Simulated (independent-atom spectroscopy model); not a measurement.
X-ray reflectivity of GaN / SiC

Model calculation of the specular X-ray reflectivity by Parratt recursion with Névot-Croce roughness and Henke factors; no beam divergence or background; θ is the grazing angle of incidence, not 2θ. Photon energy 10000 eV; layers from the top.

| layer | density (g/cm³) | thickness (nm) | roughness of its top (nm) |
| --- | --- | --- | --- |
| GaN | 6.1 | 2.67 | 0.3 |
| SiC | 3.21 | substrate | 0.6 |

(θ (°), log₁₀ R): (0.100, -0.01), (0.150, -0.01), (0.200, -0.03), (0.250, -0.84), (0.300, -1.22), (0.350, -1.48), (0.400, -1.69), (0.450, -1.88), (0.500, -2.04), (0.550, -2.20), (0.600, -2.35), (0.650, -2.50), (0.700, -2.65), (0.750, -2.80), (0.800, -2.94), (0.850, -3.09), (0.900, -3.24), (0.950, -3.39), (1.000, -3.55), (1.050, -3.70), (1.100, -3.84), (1.150, -3.99), (1.200, -4.11), (1.250, -4.23), (1.300, -4.33), (1.350, -4.41), (1.400, -4.48), (1.450, -4.53), (1.500, -4.58), (1.550, -4.63), (1.600, -4.67), (1.650, -4.72), (1.700, -4.77), (1.750, -4.82), (1.800, -4.88), (1.850, -4.94), (1.900, -5.00), (1.950, -5.07), (2.000, -5.14), (2.050, -5.21)

The reflectivity stays below one half from 0.25° on. Away from its ends the grid shows no minima deeper than 0.02 in log₁₀ R, and log₁₀ R is -5.2 at 2.05°.
